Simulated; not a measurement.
Tl (dhcp (α-La type)), relaxed with r²SCAN (plane waves, PAW): a = b = 3.489 Å, c = 11.333 Å, α = β = 90.00°, γ = 120.00°.

Task: The same phase is relaxed and computed with LDA in the same code. What is the cell now?

Result: a = b = 3.3822 Å, c = 10.9443 Å, α = β = 90.00°, γ = 120.00°.

Not the usual ambient phase: Tl, dhcp (α-La type). All cells were relaxed under the symmetry of their starts (and spin orders); stability against distortions was not tested throughout. Scalar-relativistic: spin–orbit coupling is off unless named, which matters more the heavier the elements.

Potentials: the later of the program's two PAW sets.

The program is a plane-wave DFT code.
